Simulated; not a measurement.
LiTaO₃:
Space group R3c, hexagonal axes (No. 161); a = b = 5.1358 Å, c = 13.7957 Å, α = β = 90.00°, γ = 120.00°

| atom | site | symmetry | x | y | z |
|---|---|---|---|---|---|
| Li | 6a | 3. | 0.0000 | 0.0000 | 0.2174 |
| Ta | 6a | 3. | 0.0000 | 0.0000 | 0.0005 |
| O | 18b | 1 | 0.0103 | 0.3805 | 0.2647 |
(The calculation used a cell of 10 atoms; values per cell refer to that cell.)

Relaxed with r²SCAN.

Decompose the optical modes at the zone centre into irreducible representations, and say which are infrared and Raman allowed.

Point group 3m: Γ_opt = 4A1 + 5A2 + 9E. Infrared: A1, E. Raman: A1, E.

Assign frequencies (DFPT, plane-wave PAW r²SCAN; without the LO–TO term).

E 145, A2 182, E 204, A1 212, E 256, A1 265, A2 294, E 317, A1 369, E 370, E 384, A2 390, A2 461, E 463, E 587, A1 596, E 668, A2 920 cm⁻¹.

The r²SCAN relaxation kept the symmetry of its start; of distortions, only those at the zone centre were tested. The run is not spin-polarised. Scalar-relativistic: spin–orbit coupling is off unless named, which matters more the heavier the elements.

Potentials: the earlier of the program's two PAW sets.
